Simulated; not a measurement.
**Sn2As and its competing phases**

Level of theory: DFT PBE, scalar-relativistic, plane waves, PAW. Settings: cutoff 420 eV, Γ-centred meshes spaced at most about 0.3 Å⁻¹, and about 0.25 Å⁻¹ or finer for metals (2π included), Gaussian smearing. No spin polarisation.

Formation energies are uncorrected and refer to the elements' standard structures at the same level. The references include grey tin.

All energies are static (0 K, no zero-point motion). In Sn2As P4/mmm, Sn4As3 R-3m an odd number of electrons in the primitive cell allows no gap without spin; a larger cell or a magnetic state could open one. The reference form of As is held partly by dispersion forces, which this level lacks.

The competitors are the elements and 4 reference phases of this chemical system (from databases or known types: Sn3As, Sn3As4, Sn4As3, SnAs), relaxed at the same level; other known phases may be missing.

The candidate was reached from: random cell.

```
Sn As
1.0
     5.70607    0.00000    0.00000
     0.00000    5.70607    0.00000
     0.00000    0.00000    2.92677
Sn As
2 1
Cartesian
  0.0000 2.8530 0.0000
  2.8530 0.0000 0.0000
  2.8530 2.8530 0.0000
```

The lowest competing mixture at this composition:

```csv
phase,space group,source,share of atoms,ΔE_f (eV/atom)
Sn,-,element,0.2222,0.000
Sn4As3,R-3m (No. 166),COD,0.7778,-0.074
```

Question: What are the hull's energy here, the candidate's formation energy and its margin?

Answer: The hull lies at -0.058 eV/atom, the weighted sum of the last column. The candidate has 0.305 eV/atom, which is 0.36 eV/atom above it. The candidate matches no cell in the subsets of the Crystallography Open Database and the Materials Project at hand. The margin is far too high for a likely synthesis.
